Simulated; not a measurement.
GaSe:
Space group R3m, hexagonal axes (No. 160); a = b = 3.7146 Å, c = 23.4506 Å, α = β = 90.00°, γ = 120.00°

```json
[
 {"atom": "Ga", "site": "3a", "symmetry": "3m", "x": "0.0000", "y": "0.0000", "z": "0.9486"},
 {"atom": "Ga", "site": "3a", "symmetry": "3m", "x": "0.0000", "y": "0.0000", "z": "0.0511"},
 {"atom": "Se", "site": "3a", "symmetry": "3m", "x": "0.0000", "y": "0.0000", "z": "0.2324"},
 {"atom": "Se", "site": "3a", "symmetry": "3m", "x": "0.0000", "y": "0.0000", "z": "0.4339"}
]
```
(The calculation used a cell of 4 atoms; values per cell refer to that cell.)

Relaxed at zero pressure with LDA in a plane-wave PAW code.

The volume is raised by 9 % and shape and atoms relax at that volume. What pressure results, and how do the axes share the change?

-1.0 GPa; a 0.5 %, b 0.5 %, c 7.9 %; the energy rises by 9 meV/atom.

Give the new structure.


Space group R3m, hexagonal axes (No. 160); a = 3.733 Å, b = 3.733 Å, c = 25.312 Å, α = 90.00°, β = 90.00°, γ = 120.00°

```tsv
atom	site	symmetry	x	y	z
Ga	3a	3m	0.0000	0.0000	0.0478
Ga	3a	3m	0.0000	0.0000	0.9525
Se	3a	3m	0.0000	0.0000	0.7602
Se	3a	3m	0.0000	0.0000	0.5734
```

The phase is kept; no other phase was compared at this pressure.

The workflow started from a Materials Project entry (that database holds measured and hypothetical structures alike); the Crystallography Open Database copy checked does not list it. It is not the phase usual at ambient conditions (space group No. 194). Symmetry was held in the LDA relaxation; whether a distortion lowers the energy is not shown. A crystal of weakly bound layers computed without a dispersion correction: the cell and the soft elastic constants depend strongly on that.

Potentials: the later of the program's two PAW sets.
